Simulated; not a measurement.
FeW$_{2}$B$_{2}$ (space group Immm)

```xyz
5
Lattice="-1.5611 2.3136 3.5767 1.5611 -2.3136 3.5767 1.5611 2.3136 -3.5767" Properties=species:S:1:pos:R:3 pbc="T T T"
Fe     0.0000     0.0000     0.0000
B      0.0000     0.9165     3.5767
B      1.5611     1.3971     0.0000
W      0.0000     2.3136     1.4508
W      1.5611     0.0000     2.1259
```

The slice is a (001) plane (indices of the conventional cell) through the point (0.698, 0.500, 0.198) (fractional), spanned by u = [011] and v = [101] in vectors of this cell: u (3.12 Å) and v (4.63 Å, at 90° to u). It covers one period; positions are fractions (u, v).

Level of theory: r2SCAN (plane waves to 500 eV, PAW, scalar-relativistic). k mesh 13×13×13. These are valence fields of a PAW run, semicore shells included where kept as valence: close to a nucleus they are smooth pseudo fields. FeW2B2 was relaxed with its symmetry unable to fall. Relaxed FeW2B2 ends ferromagnetic. Spin-orbit coupling is left out, though W is heavy. This structure of FeW2B2 comes from the Materials Project and wasn't matched to a measured cell, so whether it has been observed is unchecked. The magnetic order is the one the run started from; other orders were not tried.

Task: What is the valence density on the shortest B–B line in this plane (1.83 Å), at its midpoint?

Result: 0.69 e/Å³.

Task: The ELF has a maximum in the middle third of the B–B line. Where, and how high?

Result: 0.73, 0.9 Å from B.

Task: Predict the map of the valence electron density on the slice.

Result: 
```
| ..:::...     ...:::..|
|..:::....     ....:::.|
|:::::....     ....::::|
|::::.....     .....:::|
|::::.....     .....:::|
|:::......     ......::|
|:::......     ......::|
|::::.....     .....:::|
|::::.....     .....:::|
|:::::....     ....::::|
|..:::....     ....:::.|
| ..:::...     ...:::..|
|  .:::...     ...:::. |
|..::::....   ....::::.|
|.:::::...........:::::|
|:::::.............::::|
|:::....:::---:::....::|
|......::-=+++=-::.....|
|......:-+**#**+-:.....|
|   ..:-+*#%%%#*+-:..  |
|    .:-+#%@@@%#+-:.   |
|    .:=*#%@@@%#*=:.   |
|    .:=*#%@@@%#*=:.   |
|    .:-+#%@@@%#+-:.   |
|......-=*##%##*=-.....|
|......:-=+***+=-:.....|
|......::-=====-::.....|
|::::....:::::::....:::|
|:::::.............::::|
|..::::...........::::.|
| ..:::....   ....:::..|
|  .:::...     ...:::. |
```
Scale: ten equal steps from -0.67 (start of ' ') to 1.54 (end of '@'), in the order ' .:-=+*#%@'. Values: log₁₀ of the valence density in e/Å³. The map has 22 points along u (one character each, u = 0 at the left) and 32 along v (v = 0 in the bottom row). The scale is logarithmic, as a density can span decades between atoms and voids.
